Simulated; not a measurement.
## How much do the gradients of YCu6ClO8 depend on the method?

Cell: a Materials Project structure (computed, not necessarily an observed phase), atoms as given.

Space group Fm-3m (No. 225); a = 9.2926 Å.

```
site  Wyckoff  site symmetry       x       y       z
   Y       4a           m-3m  0.0000  0.0000  0.0000
  Cu      24d           m.mm  0.2500  0.2500  0.0000
  Cl       4b           m-3m  0.5000  0.5000  0.5000
   O      32f            .3m  0.6445  0.6445  0.8555
```

One atom of each set is listed; the run and its k-mesh use a cell of 16 atoms with edges of 6.57, 6.57, 6.57 Å.

First run. The numbers come from a DFT calculation (PBE, plane waves and PAW, scalar-relativistic, 420 eV cutoff, Γ-centred 6×6×6 k-points, Fermi–Dirac smearing 0.05 eV).

```tsv
site	V_zz (10²¹ V/m²)	η
Cu	-5.11	0.11
O	-12.74	0.00
```

Second run. The same atoms and settings, except that the functional is r2SCAN and the cutoff is 500 eV.

Problem. Given the first result, estimate the second.

Solution. 

| site | V_zz | η | change of V_zz |
| --- | --- | --- | --- |
| Cu | -5.19 | 0.12 | -0.08 |
| O | -13.12 | 0.00 | -0.38 |

The largest change of V_zz is on O, from -12.74 to -13.12. In per cent, |V_zz| changes by +2 on Cu, +3 on O (all sites that start above 2). Sites without a gradient aren't listed.

The run finds no gap above 0.1 eV (a metal, or nearly one), so the gradients can move by 10 % or more with the k-mesh. Without spin–orbit coupling (the program notes it for Y) the gradients can shift by some per cent, and by up to a factor of two, as the program warns. Semilocal functionals can leave a metal where correlation in the d or f shell opens a gap in the real compound, and that would change the values at and beside Cu.
For the second run: At this cell the r2SCAN pressure is -6 GPa, so with r2SCAN the cell would shrink if it were relaxed. The entry's cell may itself be off.

Timing: of two timed runs behind this (inputs of 16 atoms), the shorter took 38 s of wall time and the longer 65 s, on one thread of Arm Neoverse V1. Launch command: `dft run input.yaml --threads 1 --pin off --max-ram 2560MiB --backend cpu --events-out ev --progress --plain --runs-dir out`. The hosts were shared, and the program was a development build.
